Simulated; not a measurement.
Method: r²SCAN, scalar-relativistic; no spin polarisation; PAW, 600 eV, 10×10×8 k-mesh, Gaussian smearing of 0.05 eV. The datasets are the program's generated set soft_2.

A compound XS has these computed properties.

| Quantity | Value |
| --- | --- |
| Space group | P-6m2 (No. 187) |
| Conventional cell | a = 4.097 Å, b = 4.097 Å, c = 4.007 Å, α = 90.00°, β = 90.00°, γ = 120.00° |
| Volume | 29.13 Å³/atom |
| Band gap | zero (metallic) |
| Density of states at the Fermi level | 1.1 states/(eV·atom) |
| Bader charges | X 1.50; S -1.50 e |
| f electrons (orthogonalised atomic orbitals) | X 0.45 |
| Formation energy from the elements (0 K, uncorrected) | -2.06 eV/atom |
| Bulk modulus (Birch–Murnaghan) | 64 GPa |
| Pressure derivative B0′ | 3.9 |

Sites: X on 1a, S on 1f.

Task: Which element is X?
A. Pa
B. Ac
C. Th
D. Ra

Result: B. X is Ac, so the compound is AcS.

The cell came from substitution into a structure type; whether the compound takes it is for experiment to say.

Spin–orbit coupling, which matters for such heavy elements, is left out. The cell is a metal with an odd number of electrons, and spin polarisation wasn't tried.

Wall times with 2 atoms in the input, where recorded: r2SCAN fixed-volume relaxation (5 runs), 26 to 38 s each; r2SCAN single point, 40 s. They ran on 2 threads (processor not recorded). The times give a sense of scale, and aren't a controlled comparison. The program was a development build.
